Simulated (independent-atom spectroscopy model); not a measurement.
Simulated: angle-resolved photoelectron peak ratio of a uniform film on a substrate, with effective attenuation lengths from TPP-2M inelastic mean free paths (nominal band gaps) corrected for elastic scattering by the single-scattering albedo, Dirac-Hartree-Slater cross sections, magic-angle geometry in the dipole approximation. Angles are from the surface normal. Film VO₂ (4.28 g/cm³) on SrTiO₃ (5.12 g/cm³), photon energy 1253.6 eV, peaks V 2p3/2 (film) and Ti 2p3/2 (substrate).

Attenuation lengths: 1.38 nm for the film peak in the film, 1.47 nm for the substrate peak in the film and 1.37 nm in the substrate.

**Question.** The model is R = R∞·[1 − exp(−d/(L_f cos θ))]/exp(−d/(L_s cos θ)), with L_f and L_s the lengths of the film and substrate peaks in the film, and R∞ = 2.270 the ratio of the two bulk signals. How thick is the film?

```tsv
emission angle (°)	film/substrate ratio
0	1.83
10	1.86
20	1.98
30	2.21
40	2.61
45	2.93
50	3.36
55	4.00
```

**Answer.** d = 0.84 nm. At normal emission 1 − exp(−d/L_f) = 0.455 and exp(−d/L_s) = 0.566, which gives R ≈ 1.83.
